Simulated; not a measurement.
MgF2:
```
CELL_PARAMETERS angstrom
      4.69591     0.00000     0.00000
      0.00000     4.70039     0.00000
      0.00000     0.00000     3.09294
ATOMIC_POSITIONS crystal
  Mg 0.50000 0.50000 0.50000
  Mg 0.00000 0.00000 0.00000
  F  0.80342 0.19627 0.50000
  F  0.19658 0.80373 0.50000
  F  0.30342 0.30373 0.00000
  F  0.69658 0.69627 0.00000
```

Relaxed with PBE. Special points in fractions of this cell's reciprocal vectors: Γ (0.000, 0.000, 0.000); X (0.500, 0.000, 0.000); S (0.500, 0.500, 0.000); Y (0.000, 0.500, 0.000); Z (0.000, 0.000, 0.500); U (0.500, 0.000, 0.500); R (0.500, 0.500, 0.500); T (0.000, 0.500, 0.500).

Problem. List the band energies nearest the valence-band maximum at these points for DFT-PBE with PAW potentials.

Solution. In eV from the valence-band maximum; about four levels below and three above (degenerate sets whole), none deeper than 8.9 eV; points with the same levels are listed once.

```tsv
k	below	above
Γ	-0.71 -0.31 -0.31 0.00	6.83 12.00 12.00
X	-0.94 -0.94 -0.36 -0.36	9.19 9.19 13.22 13.22
S	-0.90 -0.90 -0.72 -0.72	10.78 10.78 11.02 11.02
Z	-1.06 -1.06 -0.80 -0.80	11.50 11.50 14.69 14.69
U	-0.70 -0.70 -0.62 -0.62	12.44 12.44 13.04 13.04
R	-0.57 -0.57 -0.46 -0.46	12.86 12.86 13.10 13.10
```

Space group P4_2/mnm (rutile). The cell was relaxed with PBE under the symmetry of its start. Point labels and valley counts follow the cell and symmetry of the run, lower than the named group.

Potentials: the later of the program's two PAW sets.
